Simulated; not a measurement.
Input:

Input:
```yaml
crystal:
  lattice:
    - [-1.3942360777, 1.3942360777, 1.3942360777]
    - [1.3942360777, -1.3942360777, 1.3942360777]
    - [1.3942360777, 1.3942360777, -1.3942360777]
  atoms:
    - { symbol: Cr, position: [0.0, 0.0, 0.0] }
kpoints:
  mp_grid: { grid: [20, 20, 20] }
basis: { xc_grid: 2 }
hamiltonian:
  xc: lda
  pseudopotentials: { paw: { folder: ./paw }, kind: paw }
scf:
  occupations: { method: gaussian, width: 0.1 }
relax:
  f_tol: 0.01
  max_steps: 60
  cell: { stress_tol: 0.03 }
output: { eigenvalues: true }
```

Output (shortened):

```
Pseudopotential: Cr, paw, valence charge 14
Functional definition: SPW92
Crystal: 1 atoms, lattice volume = 10.841 Å³
Basis set: ecut = 420 eV, 201 PW (Γ), exchange–correlation on 36×36×36 points (8 copies of the dense FFT grid, shifted against one another)
Bands: 11, of which v1, the nominal top of the filled ones, is band 7 counted from 1 (6 counted from 0)
Symmetry: 48 space group operations
Space group: Im-3m (ITA 229), of the structure as read, at distance tolerance 2.2e-5 Å
k-points: 256 of 8000
SCF iter   1: F=—  HF=-3324.867557 eV  |F-HF|=—  |Δ(HF+E_count)|=         —  Δρ=2.62e-1  dr2=5.80e0  ethr=3.10e-3  ⟨swp⟩=4.0  Hψ=13820  notcnv=0
preconditioner: auto → none
SCF iter   2: F=—  HF=-3323.464790 eV  |F-HF|=—  |Δ(HF+E_count)|=    1.40e0  Δρ=1.25e-1  dr2=9.86e-1  ethr=3.10e-3  ⟨swp⟩=3.0  Hψ=8581  notcnv=0  defer=17
SCF iter   3: F=—  HF=-3323.094951 eV  |F-HF|=—  |Δ(HF+E_count)|=   3.70e-1  Δρ=2.45e-2  dr2=3.72e-2  ethr=3.10e-3  ⟨swp⟩=2.7  Hψ=6937  notcnv=0  defer=25
SCF iter   4: F=—  HF=-3323.079232 eV  |F-HF|=—  |Δ(HF+E_count)|=   1.57e-2  Δρ=7.34e-3  dr2=3.50e-3  ethr=2.66e-4  ⟨swp⟩=2.0  Hψ=4722  notcnv=0  defer=25
SCF iter   5: F=—  HF=-3323.078110 eV  |F-HF|=—  |Δ(HF+E_count)|=   1.12e-3  Δρ=4.97e-4  dr2=1.56e-5  ethr=2.50e-5  ⟨swp⟩=2.8  Hψ=5407  notcnv=0  defer=25
SCF iter   6: F=—  HF=-3323.078110 eV  |F-HF|=—  |Δ(HF+E_count)|=   4.17e-7  Δρ=1.09e-4  dr2=9.12e-7  ethr=1.12e-7  ⟨swp⟩=2.1  Hψ=3498  notcnv=0  defer=25
SCF iter   7: F=-3323.078110 eV  HF=-3323.078110 eV  |F-HF|=4.50e-9  |Δ(HF+E_count)|=   2.06e-7  Δρ=7.55e-6  dr2=4.27e-9  ethr=7.14e-10  ⟨swp⟩=5.3  Hψ=13034  notcnv=0
SCF 1 converged in 7 iterations: F = -3323.078110 eV  dr2 = 4.27e-9
relax step   1: F+E_penalty+E_count = -3323.07810975 eV  Δ(F+E_penalty+E_count) = +0.000e0 eV  max|allowed force component| = 0.000e0 eV/Å  Δτ_max = 0.0000 Å  P = -0.070 GPa  Ω = 10.841 Å³  (7 SCF iters, dr2 threshold 1.00e-7 eV, accepted)
Crystal: 1 atoms, lattice volume = 10.839 Å³
iter 1 solved again at ethr=6.90e-10 eV; its pass at ethr=3.10e-3 eV (dr2=9.66e-8 eV) is discarded
SCF iter   1: F=—  HF=-3323.078111 eV  |F-HF|=—  |Δ(HF+E_count)|=         —  Δρ=3.40e-5  dr2=1.05e-7  ethr=6.90e-10  ⟨swp⟩=1.3  Hψ=15964  notcnv=0
preconditioner: auto → none
SCF iter   2: F=—  HF=-3323.078111 eV  |F-HF|=—  |Δ(HF+E_count)|=   1.71e-8  Δρ=2.25e-5  dr2=2.90e-8  ethr=6.90e-10  ⟨swp⟩=2.2  Hψ=4296  notcnv=0
SCF iter   3: F=-3323.078111 eV  HF=-3323.078111 eV  |F-HF|=1.63e-9  |Δ(HF+E_count)|=   7.47e-9  Δρ=5.84e-6  dr2=1.05e-9  ethr=8.71e-11  ⟨swp⟩=4.0  Hψ=7983  notcnv=0
SCF 2 converged in 3 iterations: F = -3323.078111 eV  dr2 = 1.05e-9
relax step   2: F+E_penalty+E_count = -3323.07811112 eV  Δ(F+E_penalty+E_count) = -1.366e-6 eV  max|allowed force component| = 0.000e0 eV/Å  Δτ_max = 0.0000 Å  P = -0.018 GPa  Ω = 10.839 Å³  energy of the carried Pulay correction = +8.405e-7 eV  (3 SCF iters, …
Crystal: 1 atoms, lattice volume = 10.839 Å³
iter 1 solved again at ethr=4.14e-9 eV; its pass at ethr=3.10e-3 eV (dr2=5.79e-7 eV) is discarded
SCF iter   1: F=—  HF=-3323.078111 eV  |F-HF|=—  |Δ(HF+E_count)|=         —  Δρ=5.78e-6  dr2=1.03e-9  ethr=4.14e-9  ⟨swp⟩=2.7  Hψ=21337  notcnv=0
preconditioner: auto → none
SCF iter   2: F=—  HF=-3323.078111 eV  |F-HF|=—  |Δ(HF+E_count)|=   1.36e-9  Δρ=2.90e-6  dr2=2.49e-10  ethr=7.36e-12  ⟨swp⟩=2.2  Hψ=3920  notcnv=0
SCF iter   3: F=—  HF=-3323.078111 eV  |F-HF|=—  |Δ(HF+E_count)|=  6.77e-10  Δρ=7.52e-7  dr2=3.76e-11  ethr=1.78e-12  ⟨swp⟩=2.2  Hψ=4285  notcnv=0
SCF iter   4: F=—  HF=-3323.078111 eV  |F-HF|=—  |Δ(HF+E_count)|=  9.55e-12  Δρ=5.69e-7  dr2=2.57e-11  ethr=1.00e-12  ⟨swp⟩=2.8  Hψ=4392  notcnv=0
SCF iter   5: F=—  HF=-3323.078111 eV  |F-HF|=—  |Δ(HF+E_count)|=  5.00e-12  Δρ=2.42e-7  dr2=4.61e-12  ethr=1.00e-12  ⟨swp⟩=1.0  Hψ=2816  notcnv=0
SCF iter   6: F=-3323.078111 eV  HF=-3323.078111 eV  |F-HF|=0.00e0  |Δ(HF+E_count)|=  9.09e-13  Δρ=4.76e-8  dr2=1.82e-13  ethr=1.00e-12  ⟨swp⟩=4.0  Hψ=8209  notcnv=0
SCF 3 converged in 6 iterations: F = -3323.078111 eV  dr2 = 1.82e-13
relax step   3: F+E_penalty+E_count = -3323.07811056 eV  Δ(F+E_penalty+E_count) = +5.539e-7 eV  max|allowed force component| = 0.000e0 eV/Å  Δτ_max = 0.0000 Å  P = -0.019 GPa  Ω = 10.839 Å³  stress off target by 1.85e-2 GPa  SCF on the basis re-selected at …
basis re-selected at this cell: Δ(F+E_penalty+E_count) = +5.539e-7 eV, ΔP =  0.000 GPa vs the last step
SCF converged after 6 iterations
Stability not checked: this state was not tested for a lower state beside it, because too few of the mixer's solves of this state at the end of the SCF gave a …
Free energy (F): -3323.078111 eV
Harris-Foulkes:  -3323.078111 eV  (|F-HF|=0.00e0)
Internal energy: -3323.074864 eV  (E = F + TS)
E sigma→0 (E₀):  -3323.076488 eV
Entropy (-TS):   -0.003246 eV (-3.246 meV/atom)
Fermi energy:    20.580978 eV
--- Per-component energies (eV) ---
  E_band       = -126.507502
  E_kinetic    = 305.796574
  E_local      = -1046.915140  (includes V_loc(G=0)·N_el)
  E_nonlocal   = 46.464378
  E_hartree    = 493.908158
  E_xc         = -116.624780
  E_vxc        = -149.204923  (∫ρ·V_xc dr)
  E_paw        = -1164.252807  (= ΣΔE_a)
  E_vpaw       = -270.465456  (= ΣTr[D̂ρ^β])
  E_aug_tail   = 0.000769  (compensation charges beyond the density's cutoff)
  E_ewald      = -1841.817141
  E_core_change = 0.365125  (= ΣΔE_core)
  E_smearing   = -0.003246  (= −TS)
  E_closure    =  0.000000  (closes the sum)
  Σ components = -3323.078111   (vs F -3323.078111, Δ=0.00e0)
  [band-id]    e_kinetic+e_local+e_nonlocal+2·e_hartree+e_vxc+e_vpaw+e_augmentation_tail = -126.507482   (vs E_band -126.507502, Δ=1.93e-5)
--- Forces (eV/Å), atoms counted from 1 ---
  atom   1  Cr     0.00000000     0.00000000     0.00000000
  max |Σ_I F_I| component: 0.0 eV/Å
--- Stress (GPa, compression-positive) ---
       -0.018518       0.000000       0.000000
        0.000000      -0.018518       0.000000
        0.000000       0.000000      -0.018518
  P = ⅓ Tr σ = -0.0185 GPa (-0.185 kbar)
--- Band table (eV; the first three rows and the last of 256) ---
  k-point 0: bands = ["-50.7207", "-21.6977", "-21.6977", "-21.6977", "12.5285", "19.5551", "19.5551", "19.5551", "21.7461", "21.7461", "43.4229"]
  k-point 1: bands = ["-50.7141", "-21.7272", "-21.7066", "-21.6979", "12.6449", "19.5076", "19.5480", "19.6376", "21.6913", "21.7494", "43.1719"]
  k-point 2: bands = ["-50.6947", "-21.8125", "-21.7326", "-21.6986", "12.9856", "19.3720", "19.5154", "19.8812", "21.5576", "21.7608", "42.4551"]
  k-point 255: bands = ["-50.2549", "-22.4800", "-22.4800", "-22.4800", "15.7850", "15.7850", "23.2794", "23.2794", "23.2794", "31.7349", "31.7349"]
--- Relaxed structure (2 steps of the walk, 2 accepted, 1 SCFs on fresh bases) ---
  F+E_penalty+E_count = -3323.07811056 eV   max|allowed force component| = 0.000e0 eV/Å   (the final SCF, on the basis selected at the relaxed cell)
  cell:  # Å, volume = 10.8391 Å³
    - [-1.3941557205209754, 1.3941557205209754, 1.3941557205209754]
    - [1.3941557205209754, -1.3941557205209754, 1.3941557205209754]
    - [1.3941557205209754, 1.3941557205209754, -1.3941557205209754]
  atoms:
    - { symbol: Cr, position: [0.0, 0.0, 0.0] }
```

Cost: very roughly 7 core-seconds on shared cores.

The cell was relaxed with LDA under the symmetry of its start. No spin polarisation was allowed. Textbook magnetic order: a spin-density-wave antiferromagnet.

Potentials: the earlier of the program's two PAW sets. The files were generated under PBE; for other functionals the program regenerates the frozen cores, and for LDA and PBEsol the local potential too.

The program is a plane-wave DFT code.
